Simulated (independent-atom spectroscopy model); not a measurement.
## X-ray reflectivity of NiO / Si

Model calculation of the specular X-ray reflectivity by Parratt recursion with Névot-Croce roughness and Henke factors; no beam divergence or background; θ is the grazing angle of incidence, not 2θ. Photon energy 17479.3 eV; layers from the top.

```
layer  density (g/cm³)  thickness (nm)  roughness of its top (nm)
  NiO             6.63            36.7                       0.41
   Si             2.33       substrate                       0.42
```

(θ (°), log₁₀ R): (0.060, -0.01), (0.070, -0.01), (0.080, -0.01), (0.090, -0.02), (0.100, -0.02), (0.110, -0.02), (0.120, -0.03), (0.130, -0.03), (0.140, -0.04), (0.150, -0.05), (0.160, -0.08), (0.170, -0.18), (0.180, -0.83), (0.190, -0.59), (0.200, -1.38), (0.210, -1.13), (0.220, -0.99), (0.230, -1.47), (0.240, -2.07), (0.250, -1.43), (0.260, -1.40), (0.270, -1.83), (0.280, -2.60), (0.290, -1.91), (0.300, -1.71), (0.310, -1.91), (0.320, -2.60), (0.330, -2.65), (0.340, -2.11), (0.350, -2.04), (0.360, -2.32), (0.370, -3.10), (0.380, -2.83), (0.390, -2.37), (0.400, -2.32), (0.410, -2.61), (0.420, -3.38), (0.430, -3.12), (0.440, -2.64), (0.450, -2.57)

The reflectivity stays below one half from 0.18° on. Away from its ends the grid shows 7 minima deeper than 0.02 in log₁₀ R, and log₁₀ R is -2.6 at 0.45°.
